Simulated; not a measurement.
Given:

AgI:
```cif
data_Ag2I2
_chemical_formula_sum 'I2 Ag2'
_space_group_name_H-M_alt 'P 1'
_space_group_IT_number 1
_cell_length_a 4.68051
_cell_length_b 4.68051
_cell_length_c 7.64630
_cell_angle_alpha 90.000
_cell_angle_beta 90.000
_cell_angle_gamma 120.000
loop_
_space_group_symop_operation_xyz
  'x, y, z'
loop_
_atom_site_label
_atom_site_type_symbol
_atom_site_fract_x
_atom_site_fract_y
_atom_site_fract_z
_atom_site_occupancy
I1 I 0.33333 0.66667 0.00251 1
I2 I 0.66667 0.33333 0.50251 1
Ag1 Ag 0.33333 0.66667 0.62749 1
Ag2 Ag 0.66667 0.33333 0.12749 1
```

This is the HSE06-relaxed structure.

**Question.** All from DFT-HSE06 with PAW potentials, unless another level is named. Estimate the band gap.

**Answer.** 2.53 eV (direct).

**Question.** Predict the gap with spin–orbit coupling.

**Answer.** 2.26 eV (at the special points and the edges found without it).

**Question.** Give the valence-band maximum.

**Answer.** at Γ.

Space group P6_3mc (wurtzite). Symmetry was held in the HSE06 relaxation. The run is not spin-polarised. The hybrid was solved on a coarse mesh, the path and, where they were found, the r²SCAN edge points; its band edges are the extreme levels among these. Scalar-relativistic: spin–orbit coupling is off unless named, which matters more the heavier the elements.

Potentials: the later of the program's two PAW sets.
